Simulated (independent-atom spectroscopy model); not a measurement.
X-ray reflectivity of ZnO / Nb / Al₂O₃

Simulated: specular X-ray reflectivity by Parratt recursion with Névot-Croce roughness and Henke factors; no beam divergence or background; θ is the grazing angle of incidence, not 2θ. Photon energy 8047.8 eV; layers from the top.

```csv
layer,density (g/cm³),thickness (nm),roughness of its top (nm)
ZnO,5.28,11,0.68
Nb,7.32,13.5,0.32
Al₂O₃,3.95,substrate,0.56
```

| θ (°) | log₁₀ R |
| --- | --- |
| 0.09 | -0.01 |
| 0.13 | -0.01 |
| 0.17 | -0.01 |
| 0.21 | -0.02 |
| 0.25 | -0.02 |
| 0.29 | -0.04 |
| 0.33 | -0.11 |
| 0.37 | -0.63 |
| 0.41 | -1.23 |
| 0.45 | -1.17 |
| 0.49 | -1.84 |
| 0.53 | -1.70 |
| 0.57 | -1.63 |
| 0.61 | -2.07 |
| 0.65 | -3.87 |
| 0.69 | -2.76 |
| 0.73 | -2.62 |
| 0.77 | -3.15 |
| 0.81 | -3.09 |
| 0.85 | -2.63 |
| 0.89 | -2.61 |
| 0.93 | -2.96 |
| 0.97 | -3.89 |
| 1.01 | -3.94 |
| 1.05 | -3.63 |
| 1.09 | -4.10 |
| 1.13 | -4.72 |
| 1.17 | -3.64 |
| 1.21 | -3.41 |
| 1.25 | -3.53 |
| 1.29 | -4.00 |
| 1.33 | -4.63 |
| 1.37 | -4.35 |
| 1.41 | -4.37 |
| 1.45 | -5.01 |
| 1.49 | -5.03 |
| 1.53 | -4.37 |
| 1.57 | -4.24 |
| 1.61 | -4.44 |
| 1.65 | -4.91 |
| 1.69 | -4.97 |
| 1.73 | -4.76 |
| 1.77 | -4.84 |
| 1.81 | -5.23 |
| 1.85 | -5.49 |
| 1.89 | -5.22 |
| 1.93 | -5.19 |
| 1.97 | -5.45 |
| 2.01 | -5.64 |
| 2.05 | -5.36 |
| 2.09 | -5.21 |
| 2.13 | -5.29 |
| 2.17 | -5.58 |
| 2.21 | -5.99 |
| 2.25 | -6.23 |
| 2.29 | -6.40 |
| 2.33 | -6.50 |
| 2.37 | -6.11 |
| 2.41 | -5.80 |
| 2.45 | -5.71 |

The reflectivity stays below one half from 0.37° on. Away from its ends the grid shows 12 minima deeper than 0.02 in log₁₀ R, and log₁₀ R is -5.7 at 2.45°.
